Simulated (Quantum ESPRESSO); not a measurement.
Field gradients of NaPF6 from PBE PAW (JTH datasets; density from pw.x of a modified build of Quantum ESPRESSO, gradients reconstructed from it by a script). The input of pw.x:

```
&CONTROL
  calculation = 'scf'
  prefix = 'x'
  pseudo_dir = './pseudo'
  outdir = './out'
  tprnfor = .true.
/
&SYSTEM
  ibrav = 0
  nat = 8
  ntyp = 3
  ecutwfc = 60
  ecutrho = 240
  occupations = 'fixed'
  nbnd = 32
/
&ELECTRONS
  conv_thr = 1e-11
/
ATOMIC_SPECIES
Na 22.990 Na.GGA_PBE-JTH.UPF
P 30.974 P.GGA_PBE-JTH.UPF
F 18.998 F.GGA_PBE-JTH.UPF
CELL_PARAMETERS angstrom
    0.000000000000     3.815955000000     3.931590000000
    3.815955000000     0.000000000000     3.931590000000
    3.815955000000     3.815955000000     0.000000000000
ATOMIC_POSITIONS crystal
Na     0.500000000000     0.500000000000     0.500000000000
P     -0.000000000000    -0.000000000000     0.000000000000
F      0.792187988700     0.792187988700     0.207812011300
F      0.207812011300     0.207812011300     0.792187988700
F      0.213260388000     0.786739612000     0.786739612000
F      0.786739612000     0.213260388000     0.213260388000
F      0.786739612000     0.213260388000     0.786739612000
F      0.213260388000     0.786739612000     0.213260388000
K_POINTS automatic
5 5 5 0 0 0
```
The cell was made here from a computed Materials Project entry: strained by +2 % along the cube axis and by -1 % across it, atoms relaxed (PBE without dispersion, pw.x of Quantum ESPRESSO, symmetry kept). The parent is NaPF6 in Fm-3m; whether this form has been observed was not checked. Stability against distortions was not tested.

Vzz is the sum of three terms, each taken along its main axis: the smooth valence density, the ions (nucleus and frozen core) with the augmentation charges of all other spheres, and the all-electron minus smooth density in the atom's own sphere. The split hangs on the datasets.  Cores are frozen. Against all-electron runs on small test molecules, this scheme's |Vzz| missed by −6 to +4 % (−29 % in KF) on F. Na had no test against all-electron runs.

```csv
site,smooth valence density,ions and other spheres,own sphere,Vzz (a.u.)
Na (atom 1),0.062,-0.060,?,?
"F1 (atoms 3, 4)",-0.262,0.628,?,?
"F2 (atoms 5, 6, 7, 8)",-0.285,0.649,?,?
```

Question: Complete the blanks.

Answer: 
- Na (atom 1), own sphere: 0.054
- Na (atom 1), Vzz (a.u.): 0.056
- F1 (atoms 3, 4), own sphere: 1.751
- F1 (atoms 3, 4), Vzz (a.u.): 2.117
- F2 (atoms 5, 6, 7, 8), own sphere: 1.726
- F2 (atoms 5, 6, 7, 8), Vzz (a.u.): 2.090
